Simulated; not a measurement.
## Property card for two-dimensional Au2Pt

Au2Pt:
```xyz
3
Lattice="4.6487 0.0000 0.0000 -2.3243 4.0259 0.0000 0.0000 0.0000 26.0000" Properties=species:S:1:pos:R:3 pbc="T T F"
Au     0.0000     2.6839    13.0000
Au     2.3243     1.3420    13.0000
Pt     0.0000     0.0000    13.0000
```
The layer is periodic in x and y and isolated along z.

Method: plane-wave PAW PBE. Lattice and atoms are relaxed at this level; other levels are named.

**Structure**

```json
{
  "In-plane lattice": "a = 4.649 Å",
  "distance_between_the_outermost_nuclei": "0.00 Å"
}
```

**Electronic structure**

```json
{
 "electronic_character": "metallic",
 "work_function": "6.08 eV",
 "Gap with spin–orbit coupling": "none"
}
```

Space group P6/mmm. The layer was typed in or built on a layer type; whether it exists free-standing was not checked. It is flat by the symmetry kept. The cell was relaxed with PBE under the symmetry of its start; whether a distortion lowers the energy is not shown. The run is not spin-polarised. Spin–orbit coupling is left out wherever it is not named.

Potentials: the later of the program's two PAW sets.
